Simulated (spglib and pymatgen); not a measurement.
An unreduced description of a crystal follows.

```
CELL_PARAMETERS angstrom
     -2.55332    11.61347     0.08111
     -1.94896   -11.11601     3.74626
     -1.17847    -4.85956     3.83945
ATOMIC_POSITIONS crystal
  Ga 0.98517 0.96305 0.04439
  Ga 0.84584 0.32372 0.32305
  Ga 0.48517 0.46305 0.04439
  Ga 0.62450 0.10238 0.76573
  Na 0.23517 0.71305 0.54439
```

Q: What is the symmetry of this crystal? Give space group, standard cell and sites.

A: Tetragonal, point group 4/mmm, Pearson symbol tI10; the primitive cell holds 5 atoms. Sites, in one of the equivalent choices of origin:

Space group I4/mmm (No. 139); a = 4.1933 Å, b = 4.1933 Å, c = 11.1272 Å, α = 90.00°, β = 90.00°, γ = 90.00°

| atom | site | symmetry | x | y | z |
|---|---|---|---|---|---|
| Na | 2a | 4/mmm | 0.0000 | 0.0000 | 0.0000 |
| Ga | 4d | -4m2 | 0.0000 | 0.5000 | 0.2500 |
| Ga | 4e | 4mm | 0.0000 | 0.0000 | 0.3893 |

Structure: Materials Project mp-454, relaxed with DFT. (spglib and pymatgen; tolerance 0.01 Å.)
